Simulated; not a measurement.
Two states of KNa$_{2}$NiO$_{2}$

```yaml
crystal:
  lattice:
    - [0.00000, 4.27881, 0.00000]
    - [4.27881, 0.00000, 0.00000]
    - [2.13941, 2.13941, -5.38485]
  atoms:
    - { symbol: Ni, position: [0.00000, 0.00000, 0.00000] }
    - { symbol: K, position: [0.58100, 0.58100, 0.83800] }
    - { symbol: Na, position: [0.26600, 0.76600, 0.46800] }
    - { symbol: Na, position: [0.76600, 0.26600, 0.46800] }
    - { symbol: O, position: [0.83300, 0.83300, 0.33400] }
    - { symbol: O, position: [0.15900, 0.15900, 0.68200] }
```

The numbers come from plane-wave PAW DFT: PBEsol, with U_eff = 2.89 eV on Ni d, U_eff = 2.64 eV on O p, V = 0.21 eV between Ni d and O p within 2.055 Å (all-electron-ortho-atomic projectors), 420 eV, 6×6×6 Γ-centred k points, fermi-dirac occupations (width 0.1 eV). Nothing was relaxed.

State A: Ni1 up (collinear spin). State B: no moments (no spin polarisation).

**Question.** Compare the two self-consistent states.

**Answer.** State A is lower by 133.0 meV an atom at zero smearing; in free energy at this smearing B lies +115.9 meV an atom from A.

```tsv
state	free energy (meV/atom)	largest moment in a small sphere (μB)	net moment (μB/cell)	gap on mesh (eV)	pressure (GPa)	largest force (eV/Å)
A	0.0	0.83	1.00	1.62	1.1	1.86
B	115.9	0.00	0.00	metal	0.5	1.76
```

Origin: a known structure type with other elements, at an estimated volume, so it need not be a known compound. Caveats: the state breaks the symmetry of the cell; atoms or cell far from equilibrium; gaps of Fe, Co and Ni magnets come out low on these datasets; odd electron count without spin polarisation, so a magnetic state may lie lower; the Fermi level lies in a narrow band between gaps, which spin or distortion may split.

Timing: of two timed runs behind this (inputs of 6 atoms), the shorter took 61 s of wall time and the longer 3.3 min, on one thread (processor not recorded). The program was a development build.
